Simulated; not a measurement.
## CaY: one input, then a changed one

Structure from Materials Project entry mp-1227075 (possibly hypothetical), not relaxed further.

First run: DFT, LDA, all-electron LAPW, scalar-relativistic.

Command: `dft run input.yaml --threads 1 --pin off --max-ram 2048MiB --backend cpu --events-out ev --progress --plain --runs-dir out` The run took 32 s on 1 thread of Arm Neoverse V2, with other jobs on the host, peak memory 0.59 GiB.

```yaml
crystal:
  lattice:
    - [1.9766574348, -2.933238, 0.0]
    - [1.9766574348, 2.933238, 0.0]
    - [-0.0302115573, 0.0, 6.176133271]
  atoms:
    - { symbol: Ca, position: [0.0, 0.0, 0.0] }
    - { symbol: "Y", position: [0.5, 0.5, 0.5] }
kpoints:
  mp_grid: { grid: [11, 11, 6] }
  band_path:
    path:
      - [0.0, 0.0, 0.0]
      - [-0.5, 0.5, 0.0]
      - [-0.5, 0.5, 0.5]
      - [0.0, 0.0, 0.5]
      - [0.0, 0.0, 0.0]
      - [-0.5, 0.0, 0.5]
      - [0.0, 0.0, 0.0]
      - [-0.5, 0.0, 0.0]
    npoints: 5
scf:
  occupations: { method: fermi_dirac, width: 0.05 }
hamiltonian:
  xc: lda
  pseudopotentials: { kind: all_electron, lapw: { basis_error: 0.0005 } }
output:
  forces: true
  stress: true
  eigenvalues: true
```

Result: converged; pressure -2.62 GPa; 9 SCF iterations.

Spin polarisation is left out, and whether a magnetic state lies lower isn't shown here.

The input is then changed:

```diff
@@ -8,5 +8,5 @@
     - { symbol: "Y", position: [0.5, 0.5, 0.5] }
 kpoints:
-  mp_grid: { grid: [11, 11, 6] }
+  mp_grid: { grid: [7, 7, 4] }
   band_path:
     path:
@@ -21,5 +21,6 @@
     npoints: 5
 scf:
-  occupations: { method: fermi_dirac, width: 0.05 }
+  occupations: { method: methfessel_paxton, width: 0.05 }
+  lower_state_search: "off"
 hamiltonian:
   xc: lda
```

(1) What does the second run give?

## Answers

(1) It converged; energy at zero smearing -2.3 meV/atom from the first run; pressure -2.64 GPa; 10 SCF iterations.
